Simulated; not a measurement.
Relaxed candidate structures of BeBr2:

A. P-3m1 (No. 164), hP3, CdI2 type; a = b = 3.466 Å, c = 6.111 Å, α = β = 90.00°, γ = 120.00°; Br 2d (0.667, 0.333, 0.277); Be 1b (0.000, 0.000, 0.500)

B. P-3m1 (No. 164), hP6; a = b = 3.465 Å, c = 12.702 Å, α = β = 90.00°, γ = 120.00°; Br 2d (0.333, 0.667, 0.134); Be 2d (0.667, 0.333, 0.241); Br 2c (0.000, 0.000, 0.349)

C. R-3m, hexagonal axes (No. 166), hR3; a = 3.464 Å, b = 3.464 Å, c = 19.709 Å, α = 90.00°, β = 90.00°, γ = 120.00°; Br 6c (0.000, 0.000, 0.097); Be 3b (0.000, 0.000, 0.500)

Task: Put the candidates in order of energy per atom, lowest first, for PBE-D3(BJ) (plane waves to 420 eV, PAW, scalar-relativistic).

Result: A (reference), B (+0.007 eV/atom), C (+0.013 eV/atom)

Task: Give each candidate's band gap.

Result: No candidate is metallic. A: 4.24 eV (no spin-orbit coupling); B: 4.03 eV (no spin-orbit coupling); C: 4.14 eV (no spin-orbit coupling).

Each run could gain symmetry but not lose that of its start, so entries can be saddle points. All of these are generated cells (placed on structure types, drawn at random, substituted or restacked) that were not matched to a known phase here. The real structure of this composition may not be among these. Energies are at zero temperature and pressure, without zero-point motion. No spin polarisation in the result.
